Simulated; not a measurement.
Run, HfFe2

The input, for the program (plane waves, PAW):

```yaml
crystal:
  lattice:
    - [0.0, 3.634269, 3.634269]
    - [3.634269, 0.0, 3.634269]
    - [3.634269, 3.634269, 0.0]
  atoms:
    - { symbol: Hf, position: [0.0, 0.0, 0.0] }
    - { symbol: Hf, position: [0.25, 0.25, 0.25] }
    - { symbol: Fe, position: [0.625, 0.625, 0.625], spin: 4, spin_axis: [0.70711, 0.70711, 0.0] }
    - { symbol: Fe, position: [0.125, 0.625, 0.625], spin: 4, spin_axis: [0.70711, 0.70711, 0.0] }
    - { symbol: Fe, position: [0.625, 0.625, 0.125], spin: 4, spin_axis: [0.70711, 0.70711, 0.0] }
    - { symbol: Fe, position: [0.625, 0.125, 0.625], spin: 4, spin_axis: [0.70711, 0.70711, 0.0] }
kpoints:
  mp_grid: { grid: [6, 6, 6], shift: [0, 0, 0] }
  band_path:
    path:
      - [0.0, 0.0, 0.0]
      - [0.5, 0.0, 0.5]
      - [0.625, 0.25, 0.625]
      - [0.375, 0.375, 0.75]
      - [0.0, 0.0, 0.0]
      - [0.5, 0.5, 0.5]
      - [0.5, 0.25, 0.75]
      - [0.5, 0.0, 0.5]
    npoints: 8
magnetization:
  noncollinear: true
  spin_orbit: true
scf:
  occupations: { method: fermi_dirac, width: 0.0498 }
  lower_state_search: "off"
  max_iter: 200
hamiltonian:
  pseudopotentials: { kind: paw_fr }
  xc: r2scan
basis:
  ecutwfc: 500
  fft_grid_basis: typed
output:
  forces: true
  stress: true
  eigenvalues: true
  bader: true
  populations: true
  elf: true
  write_potential: true
  volumetric_format: npy
  dos:
    e_range: [-12, 8]
    de: 0.05
    projected: { site_lists: { Fe: [Fe], Hf: [Hf] } }
    method: { smearing: { sigma: 0.1, scheme: gaussian } }
checkpoint:
  read: saved_state
```

The saved state is an earlier solution for the same cell, perhaps on another mesh. Magnetic state (reached from a saved solution, and it need not be the lowest): Hf1 along (-0.71, -0.71, 0.00), Hf2 along (-0.71, -0.71, 0.00), Fe3 along (0.71, 0.71, 0.00), Fe4 along (0.71, 0.71, 0.00), Fe5 along (0.71, 0.71, 0.00), Fe6 along (0.71, 0.71, 0.00).

Excerpt of what it printed:

```
SCF iter   1: F=-49354.7915 eV  Δρ=4.84e-3  dr2=1.20e-2  dr2_τ=5.75e-4  dr2_m=5.38e-3  |M|=7.66e0 ∫|m|=1.36e1 μB
SCF iter   2: F=-49354.8016 eV  Δρ=2.56e-3  dr2=1.54e-3  dr2_τ=2.58e-4  dr2_m=5.70e-5  |M|=7.66e0 ∫|m|=1.36e1 μB  κ⁻¹=1.0e0(r=1)
SCF iter   3: F=-49354.8022 eV  Δρ=1.86e-3  dr2=8.31e-4  dr2_τ=1.38e-4  dr2_m=6.61e-5  |M|=7.66e0 ∫|m|=1.36e1 μB  κ⁻¹=9.7e-3(r=2)
SCF iter   4: F=-49354.8024 eV  Δρ=4.93e-4  dr2=2.38e-4  dr2_τ=3.80e-6  dr2_m=1.48e-5  |M|=7.66e0 ∫|m|=1.36e1 μB  κ⁻¹=5.9e-3(r=3)
SCF iter   5: F=-49354.8028 eV  Δρ=3.66e-4  dr2=5.51e-5  dr2_τ=2.46e-6  dr2_m=1.74e-5  |M|=7.66e0 ∫|m|=1.36e1 μB  κ⁻¹=3.1e-4(r=4)
SCF iter   6: F=-49354.8028 eV  Δρ=2.48e-4  dr2=1.20e-5  dr2_τ=1.82e-6  dr2_m=1.26e-5  |M|=7.66e0 ∫|m|=1.36e1 μB
SCF iter   7: F=-49354.8028 eV  Δρ=1.82e-4  dr2=8.96e-6  dr2_τ=9.14e-7  dr2_m=3.58e-6  |M|=7.66e0 ∫|m|=1.36e1 μB  κ⁻¹=1.0e0(r=1)
SCF iter   8: F=-49354.8029 eV  Δρ=1.08e-4  dr2=8.09e-6  dr2_τ=2.21e-7  dr2_m=1.98e-6  |M|=7.67e0 ∫|m|=1.36e1 μB  κ⁻¹=6.2e-1(r=2)
SCF iter   9: F=-49354.8029 eV  Δρ=7.05e-5  dr2=6.86e-6  dr2_τ=5.25e-8  dr2_m=7.79e-7  |M|=7.67e0 ∫|m|=1.36e1 μB  κ⁻¹=6.4e-2(r=3)
SCF iter  10: F=-49354.8029 eV  Δρ=5.69e-5  dr2=5.37e-6  dr2_τ=2.31e-8  dr2_m=3.82e-7  |M|=7.67e0 ∫|m|=1.36e1 μB  κ⁻¹=2.8e-2(r=4)
SCF iter  11: F=-49354.8029 eV  Δρ=2.16e-5  dr2=2.61e-7  dr2_τ=8.35e-9  dr2_m=1.95e-8  |M|=7.67e0 ∫|m|=1.36e1 μB  κ⁻¹=1.9e-3(r=5)
SCF iter  12: F=-49354.8029 eV  Δρ=1.64e-5  dr2=1.10e-7  dr2_τ=5.33e-9  dr2_m=1.26e-8  |M|=7.67e0 ∫|m|=1.36e1 μB  κ⁻¹=1.4e-3(r=6)
SCF iter  13: F=-49354.8029 eV  Δρ=9.04e-6  dr2=6.56e-8  dr2_τ=5.66e-10  dr2_m=4.30e-9  |M|=7.67e0 ∫|m|=1.36e1 μB  κ⁻¹=3.0e-4(r=7)
SCF iter  14: F=-49354.8029 eV  Δρ=3.07e-6  dr2=9.18e-9  dr2_τ=7.35e-11  dr2_m=5.39e-10  |M|=7.67e0 ∫|m|=1.36e1 μB
Magnetization: |M| = 7.6690 μB,  M = (+5.4228, +5.4228, +0.0000) μB
Absolute magnetization: 13.6266 μB (∫|m|, with the PAW one-centre terms)
  site 0: m = (-0.4786, -0.4786, +0.0000) μB, |m| = 0.6768 μB  (R = 1.24 Å)
  site 1: m = (-0.4786, -0.4786, +0.0000) μB, |m| = 0.6768 μB  (R = 1.24 Å)
  site 2: m = (+1.8742, +1.8742, -0.0007) μB, |m| = 2.6505 μB  (R = 1.06 Å)
  site 3: m = (+1.8751, +1.8751,  0.0000) μB, |m| = 2.6517 μB  (R = 1.06 Å)
  site 4: m = (+1.8742, +1.8742, +0.0007) μB, |m| = 2.6505 μB  (R = 1.06 Å)
  site 5: m = (+1.8751, +1.8751,  0.0000) μB, |m| = 2.6517 μB  (R = 1.06 Å)
Free energy (F): -49354.8029 eV
Harris-Foulkes:  -49354.8029 eV  (|F-HF|=1.38e-8)
Internal energy: -49354.7771 eV  (E = F + TS)
E sigma→0 (E₀):  -49354.7900 eV
Entropy (-TS):   -0.0258 eV (-4.292 meV/atom)
Fermi energy:    17.9052 eV
--- Per-component energies (eV) ---
  E_band       = -1055.4823
  E_kinetic    = 2229.5017
  E_local      = -18862.1190  (includes V_loc(G=0)·N_el)
  E_nonlocal   = -1614.6014
  E_hartree    = 8400.8181
  E_xc         = -1014.5302
  E_vxc        = -1252.0998  (∫ρ·V_xc dr)
  E_paw        = -19358.3319  (= ΣΔE_a)
  E_vpaw       = 1565.2411  (= ΣTr[D̂ρ^β])
  E_aug_tail   = 0.0010  (compensation charges beyond the density's cutoff)
  E_vtau       = 76.9580  (kinetic-family band-sum trace: ∫τ·v_τ [+ j·A + Jᵃ·Aᵃ] dr)
  E_ewald      = -19134.9921
  E_core_change = -0.5235  (= ΣΔE_core)
  E_smearing   = -0.0258  (= −TS)
--- Forces (eV/Å), atoms counted from 1 ---
  atom   1  Hf     0.0000     0.0000     0.0005
  atom   2  Hf     0.0000     0.0000    -0.0005
  atom   3  Fe     0.0000     0.0000     0.0000
  atom   4  Fe     0.0000     0.0000     0.0000
  atom   5  Fe     0.0000     0.0000     0.0000
  atom   6  Fe     0.0000     0.0000     0.0000
--- Stress (GPa, compression-positive) ---
      -13.0937      -0.0048       0.0000
       -0.0048     -13.0937       0.0000
        0.0000       0.0000     -13.0853
  P = ⅓ Tr σ = -13.0909 GPa (-130.909 kbar)
--- Bader charges: 6 sites ---
  site symbol  charge [e]  shift [e]  m_x [muB]  m_y [muB]  m_z [muB]
     0     Hf      1.2125     0.0000    -0.6699    -0.6699     0.0000
     1     Hf      1.2125     0.0000    -0.6699    -0.6699     0.0000
     2     Fe     -0.6065     0.0000     1.6904     1.6904    -0.0008
     3     Fe     -0.6060     0.0000     1.6913     1.6913     0.0000
     4     Fe     -0.6065     0.0000     1.6904     1.6904     0.0008
     5     Fe     -0.6060     0.0000     1.6913     1.6913     0.0000
```

Total energies depend on the potentials used, so only differences within one code and one set of settings carry meaning.

Origin: a known structure type with other elements, at an estimated volume, so it need not be a known compound. Caveats: atoms or cell far from equilibrium.

The run behind this (6 atoms in its input) took 6.8 min (wall time) on 2 threads (processor not recorded). The program was a development build.
